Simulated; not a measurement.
Relaxed HfS₂ (CdI2 type):

```xyz
3
Lattice="3.6303 0.0000 0.0000 -1.8152 3.1440 0.0000 0.0000 0.0000 5.8790" Properties=species:S:1:pos:R:3 pbc="T T T"
Hf     0.0000     0.0000     0.0000
S      0.0000     2.0960     1.4380
S      1.8152     1.0480     4.4410
```

In this cell atom 1 (Hf, nearest neighbour S at 2.542 Å; its periodic images, 3.6 Å or more away, move with it) is moved by u·(0.707, 0.707, 0.000) + v·(0.000, 0.000, 1.000); the rest is frozen.

The numbers are results of r2SCAN+rVV10 (plane waves to 500 eV, PAW, scalar-relativistic), not measurements. k mesh 8×8×5 (Γ-centred), Fermi-Dirac smearing 0.05 eV. Compression counts positive. Points where atoms come too close for the PAW data are left out (x in tables, blank in figures). HfS2 is run without spin polarisation. HfS2 was relaxed with its symmetry unable to fall. Spin-orbit coupling is left out, though Hf is heavy.

Changes of P (GPa) from the point u = 0.000 Å, v = 0.000 Å when one coordinate moves alone (two changes are said to add if the coupling is within 5 % of the smaller one, nearly so within 20 %):

```csv
point,change
"u = 0.000 Å, v = -0.380 Å",3.93
"u = 0.000 Å, v = -0.253 Å",1.73
"u = 0.000 Å, v = -0.127 Å",0.43
"u = -0.380 Å, v = 0.000 Å",5.22
"u = -0.253 Å, v = 0.000 Å",2.26
"u = -0.127 Å, v = 0.000 Å",0.55
"u = 0.127 Å, v = 0.000 Å",0.55
"u = 0.253 Å, v = 0.000 Å",2.26
"u = 0.380 Å, v = 0.000 Å",5.22
"u = 0.000 Å, v = 0.127 Å",0.43
"u = 0.000 Å, v = 0.253 Å",1.73
"u = 0.000 Å, v = 0.380 Å",3.93
```

Question: What is the change at u = 0.380 Å, v = 0.380 Å, where both move, and how far is it from the sum?

Answer: The sum of the single changes is 5.22 + (3.93) = 9.15; the calculation gives 9.87, so the coupling contributes 0.72 (under 20 % of the smaller single change, nearly additive).

(A displaced cell: forces are minus the slopes of the energy, force constants its curvatures, and phonons follow from these.)
